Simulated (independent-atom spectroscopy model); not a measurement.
Calculated: angle-resolved photoelectron peak ratio of a uniform film on a substrate, with effective attenuation lengths from TPP-2M inelastic mean free paths (nominal band gaps) corrected for elastic scattering by the single-scattering albedo, Dirac-Hartree-Slater cross sections, magic-angle geometry in the dipole approximation. Angles are from the surface normal. Film TiO₂ (4.03 g/cm³) on GaAs (5.32 g/cm³), photon energy 5414.7 eV, peaks Ti 1s (film) and As 2p3/2 (substrate).

Attenuation lengths: 0.941 nm for the film peak in the film, 6.24 nm for the substrate peak in the film and 6.23 nm in the substrate.

Task: The model is R = R∞·[1 − exp(−d/(L_f cos θ))]/exp(−d/(L_s cos θ)), with L_f and L_s the lengths of the film and substrate peaks in the film, and R∞ = 0.8815 the ratio of the two bulk signals. How thick is the film?

| emission angle (°) | film/substrate ratio |
| --- | --- |
| 0 | 0.332 |
| 10 | 0.337 |
| 20 | 0.351 |
| 30 | 0.376 |
| 40 | 0.417 |
| 45 | 0.445 |
| 50 | 0.481 |
| 55 | 0.526 |

Result: d = 0.41 nm. At normal emission 1 − exp(−d/L_f) = 0.353 and exp(−d/L_s) = 0.936, which gives R ≈ 0.332.
